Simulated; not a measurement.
# Al2Rh and its competing phases

Computed with DFT PBE, scalar-relativistic, plane waves, PAW. All cells share a 420 eV cutoff and Γ-centred k meshes spaced at most about 0.3 Å⁻¹ (about 0.25 or finer for metals, 2π included). No spin polarisation.

The zero of energy is the elements' standard structures at the same level; no fitted shifts are applied.

These are static total energies at zero pressure.

The competitors are the elements and 4 reference phases of this chemical system (from databases or known types: Al5Rh2, Al9Rh2, AlRh, AlRh3), relaxed at the same level; other known phases may be missing.

The candidate was reached from: Cu2As type (P4/nmm).

Space group P4/nmm:1 (No. 129). a = 3.610 Å, b = 3.610 Å, c = 7.119 Å, α = 90.00°, β = 90.00°, γ = 90.00°
```csv
atom,site,symmetry,x,y,z
Al,2a,-4m2,0.0000,0.0000,0.0000
Al,2c,4mm,0.0000,0.5000,0.3814
Rh,2c,4mm,0.0000,0.5000,0.7487
```

The lowest competing mixture at this composition:

```tsv
phase	space group	source	share of atoms	ΔE_f (eV/atom)
AlRh	Pm-3m (No. 221)	Materials Project	0.2222	-1.076
Al5Rh2	P6_3/mmc (No. 194)	Materials Project	0.7778	-0.733
```

Task: What are the hull's energy here, the candidate's formation energy and its margin?

Result: The hull lies at -0.809 eV/atom, the weighted sum of the last column. The candidate has -0.623 eV/atom, which is 186 meV/atom above it. The candidate matches no cell in the subsets of the Crystallography Open Database and the Materials Project at hand. It is metastable at best. Whether it is a true minimum wasn't tested by phonons.
